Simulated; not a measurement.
In PBEsol (plane waves, PAW), GaNi3 in the Cu3Au type structure (Pm-3m) relaxes to a = 3.529 Å. Ga has 12 nearest neighbours from 2.50 Å (cuboctahedral); Ni has 12 nearest neighbours from 2.50 Å (cuboctahedral). Against the elements it lies at -0.32 eV/atom, with no fitted shifts.

Electronic character: metallic (no gap). The magnetic state found is ferromagnetic. The net moment is 0.19 μB per atom.

The bulk modulus is 207 GPa. The relaxed-ion elastic constants in GPa are C11 = 265, C12 = 178, C44 = 127. The elastic constants imply a Debye temperature near 447 K.

The first step of the workflow began from a Materials Project structure, measured or hypothetical; the Crystallography Open Database copy checked does not list it. Whether it is the stable phase at ambient conditions was not checked. The cell was relaxed with PBEsol under the symmetry of its start; whether a distortion lowers the energy is not shown. Spin order of the final state: ferromagnetic, the only order run, not a proven ground state. As this level gives no gap, shear constants depend on the k-mesh and smearing (Fermi–Dirac, 0.1 eV here). The references are the lowest solids computed at this level, not always the standard phases. Scalar-relativistic: spin–orbit coupling is off unless named, which matters more the heavier the elements.

Potentials: the later of the program's two PAW sets.
